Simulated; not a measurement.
## Molecular dynamics of ThAl4C4

Method: PBE, scalar-relativistic; no spin polarisation; PAW, 420 eV, Γ-centred 5×5×5 mesh, 0.05 eV Gaussian smearing; PAW files: the program's generated set soft_2.

The chain of runs began from a structure of the Materials Project database, expanded in volume; all values here are this work's own. Such entries can be computed or ordered models and not known phases.

A 2×1×1 supercell of the relaxed crystal (18 atoms) starts from its ideal positions with Maxwell–Boltzmann velocities for 300 K; NVT with a Langevin thermostat, time step 2.0 fs.

```xyz
18
Lattice="-8.246 8.246 3.344 4.123 -4.123 1.672 4.123 4.123 -1.672" Properties=species:S:1:pos:R:3 pbc="T T T"
Al    2.956    1.476    0.000
Al    1.167    2.647    1.672
Al    1.476    5.290    0.000
Al    2.647   -1.167    1.672
C     2.074    0.734    1.672
C     2.049    3.389    0.000
C     4.857    2.049    0.000
C    -0.734    2.074    1.672
Th    0.000    0.000    3.344
Al   -1.167    5.599    1.672
Al   -2.956    6.770    3.344
Al   -2.647    9.413    1.672
Al   -1.476    2.956    3.344
C    -2.049    4.857    3.344
C    -2.074    7.512    1.672
C     0.734    6.172    1.672
C    -4.857    6.197    3.344
Th   -4.123    4.123    5.016
```

Question: How do temperature, potential energy and pressure develop over the first steps?

Answer: Kinetic energy flows into the lattice: the temperature goes from 283 K to a minimum of 124 K at 12 fs and stands at 162 K after 40 fs, with the potential energy 26 meV/atom over the start. Starting from the bottom of their wells, the modes swing together and trade kinetic for potential energy, and the thermostat adds or takes energy besides: kinetic plus potential energy has changed by 10 meV/atom at the last step. On so few atoms its random kicks make the temperature jump from step to step. The run is far too short for thermal averages. The temperature counts 3N degrees of freedom, and the pressure holds the kinetic part.

```tsv
t (fs)	T (K)	E_pot − E_pot(0) (meV/atom)	P (GPa)	rms shift (Å)
0.0	283	0.0	0.32	0.000
2.0	265	1.2	0.29	0.012
4.0	237	4.2	0.30	0.023
6.0	237	8.5	0.39	0.034
8.0	216	13.7	0.47	0.044
10.0	164	18.7	0.50	0.052
12.0	124	22.7	0.52	0.059
14.0	126	25.1	0.54	0.065
16.0	136	25.9	0.54	0.069
18.0	131	25.5	0.47	0.071
20.0	139	24.6	0.40	0.073
22.0	156	23.7	0.36	0.074
24.0	152	23.6	0.31	0.076
26.0	128	24.2	0.27	0.078
28.0	127	24.8	0.27	0.078
30.0	136	25.6	0.30	0.079
32.0	133	26.5	0.32	0.079
34.0	137	27.2	0.35	0.080
36.0	136	27.2	0.36	0.081
38.0	143	26.6	0.37	0.081
40.0	162	25.7	0.39	0.080
```

Question: At t = 34.0 fs the atoms stand as follows. Give the forces (eV/Å).
```xyz
18
Lattice="-8.246 8.246 3.344 4.123 -4.123 1.672 4.123 4.123 -1.672" Properties=species:S:1:pos:R:3 pbc="T T T"
Al    3.007    1.444    0.002
Al    1.172    2.781    1.585
Al    1.561    5.288    0.100
Al    2.623   -1.202    1.663
C     2.046    0.719    1.635
C     2.161    3.368    0.005
C     4.822    1.993    0.085
C    -0.722    2.051    1.648
Th   -0.024    0.030    3.359
Al   -1.201    5.594    1.621
Al   -2.922    6.768    3.351
Al   -2.735    9.402    1.696
Al   -1.396    2.927    3.296
C    -2.040    4.823    3.343
C    -2.075    7.530    1.624
C     0.700    6.174    1.677
C    -4.787    6.156    3.302
Th   -4.125    4.096    5.018
```

Answer: 
```tsv
atom	Fx	Fy	Fz
Al1	-1.08	-0.51	0.19
Al2	-0.42	-1.40	0.80
Al3	-0.88	-0.08	-1.21
Al4	-0.12	0.12	-0.28
C5	-0.02	-0.20	0.07
C6	-0.52	0.68	-0.58
C7	1.61	0.15	-0.51
C8	0.53	0.34	-0.19
Th9	0.68	-0.21	0.06
Al10	-0.09	-0.09	0.07
Al11	0.21	0.00	-0.13
Al12	0.47	0.04	-0.06
Al13	-0.53	0.76	0.81
C14	0.34	0.24	-0.21
C15	-0.14	-0.13	0.38
C16	0.48	-0.16	0.33
C17	-0.88	0.16	0.50
Th18	0.38	0.29	-0.05
```

It ran for 3.7 min on 8 threads of Arm Neoverse V2 (shared host), peak memory 1.7 GiB.

Scalar-relativistic only: spin–orbit splittings of the heavy atoms' levels are missing. The k-mesh is coarse, so small energy differences aren't converged.
